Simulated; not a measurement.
A distorted cell of MgSe (wurtzite):

```yaml
crystal:
  lattice:
    - [4.10442, 0.00000, 0.00000]
    - [-2.05221, 3.55453, 0.00000]
    - [0.00000, 0.00000, 6.59710]
  atoms:
    - { symbol: Mg, position: [0.66667, 0.33333, 0.49749] }
    - { symbol: Mg, position: [0.33333, 0.66667, 0.99749] }
    - { symbol: Se, position: [0.66667, 0.33333, 0.87751] }
    - { symbol: Se, position: [0.33333, 0.66667, 0.37751] }
```

Computed with PBEsol (plane waves to 420 eV, PAW, scalar-relativistic). k mesh 9×9×5 (Γ-centred), Fermi-Dirac smearing 0.05 eV. The energy includes the smearing's −TS. Compression counts positive. MgSe was relaxed with its symmetry unable to fall. This structure of MgSe comes from the Materials Project and wasn't matched to a measured cell, so whether it has been observed is unchecked; the measured ambient cells at hand have space group No. 225.

Task: Give the stress tensor in GPa and the pressure.

Result: 
```
   4.76     0.00     0.00
   0.00     4.76     0.00
   0.00     0.00     4.57
```
The pressure, a third of the trace, is 4.70 GPa.

Task: It is the relaxed cell scaled evenly to V/V₀ = 0.920, atoms relaxed where free. What is its energy relative to the relaxed cell?

Result: 28.6 meV/atom.

(A scan under strain: stresses follow from slopes of the energy per volume, elastic moduli from its curvatures.)
